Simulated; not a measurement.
Given:

Ag2S:
```
CELL_PARAMETERS angstrom
      0.00000     3.04498     3.04498
      3.04498     0.00000     3.04498
      3.04498     3.04498     0.00000
ATOMIC_POSITIONS crystal
  Ag 0.75000 0.75000 0.75000
  Ag 0.25000 0.25000 0.25000
  S  0.00000 0.00000 0.00000
```

This is the PBEsol-relaxed structure.

Q: All from PBEsol (plane waves, PAW), unless another level is named. Predict the electronic character.

A: no gap without spin–orbit coupling: a semimetal whose filled and empty bands touch at Γ.

Q: Predict the gap with spin–orbit coupling.

A: about 0.04 eV on the mesh and path.

Q: And the formation energy from the elements (no fitted shifts)?

A: 0.023 eV/atom.

Q: Predict the density of states at the Fermi level.

A: 0.03 states/eV per atom (mean over ±0.08 eV).

Space group Fm-3m (anti-fluorite). The workflow started from a Materials Project entry (that database holds measured and hypothetical structures alike); the Crystallography Open Database copy checked does not list it. COD files the formula under space group No. 4, 14. The stable phase at ambient conditions is monoclinic acanthite (No. 14), not this one. The PBEsol relaxation kept the symmetry of its start; its stability against distortions is not shown here. The run is not spin-polarised. The touching comes from an Ag s-like level lying below the top S p-like levels at Γ; this order can be real or an error of a semilocal functional. The references are the lowest solids computed at this level, not always the standard phases. Scalar-relativistic: spin–orbit coupling is off unless named, which matters more the heavier the elements.

Potentials: the later of the program's two PAW sets.
